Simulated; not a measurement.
# Al₃Co and its competing phases

Method: DFT PBE, scalar-relativistic, plane waves, PAW. All cells share a 420 eV cutoff and Γ-centred k meshes spaced at most about 0.3 Å⁻¹ (about 0.25 or finer for metals, 2π included). No spin polarisation.

The zero of energy is the elements' standard structures at the same level; no fitted shifts are applied.

Temperature and zero-point effects are left out.

The competitors are the elements and 5 reference phases of this chemical system (from databases or known types: Al3Co, Al5Co2, Al9Co2, AlCo, AlCo3), relaxed at the same level; some compounds that the Crystallography Open Database lists (Al13Co4) aren't among them, so the margin is a lower bound.

The candidate was reached from: PrBr3 type (P6_3/m).

```yaml
crystal:
  lattice:
    - [6.06600, 0.00000, 0.00000]
    - [-3.03300, 5.25331, 0.00000]
    - [0.00000, 0.00000, 3.81452]
  atoms:
    - { symbol: Al, position: [0.29931, 0.38511, 0.25000] }
    - { symbol: Al, position: [0.91420, 0.29931, 0.75000] }
    - { symbol: Al, position: [0.61489, 0.91420, 0.25000] }
    - { symbol: Al, position: [0.70069, 0.61489, 0.75000] }
    - { symbol: Al, position: [0.08580, 0.70069, 0.25000] }
    - { symbol: Al, position: [0.38511, 0.08580, 0.75000] }
    - { symbol: Co, position: [0.66667, 0.33333, 0.25000] }
    - { symbol: Co, position: [0.33333, 0.66667, 0.75000] }
```

Question: Where does it stand against these competitors?

Answer: Not stable. Its formation energy is -0.223 eV/atom. The lowest competing mixture at this composition is this:

| phase | space group | source | share of atoms | ΔE_f (eV/atom) |
| --- | --- | --- | --- | --- |
| Al5Co2 | P6_3/mmc (No. 194) | Materials Project | 0.6563 | -0.452 |
| Al9Co2 | P2_1/c (No. 14) | Materials Project | 0.3437 | -0.323 |

The mixture lies at -0.408 eV/atom, and the candidate lies at least 185 meV/atom above it (184 meV/atom from unrounded values). The candidate matches no cell in the subsets of the Crystallography Open Database and the Materials Project at hand. Whether it is a true minimum wasn't tested by phonons.
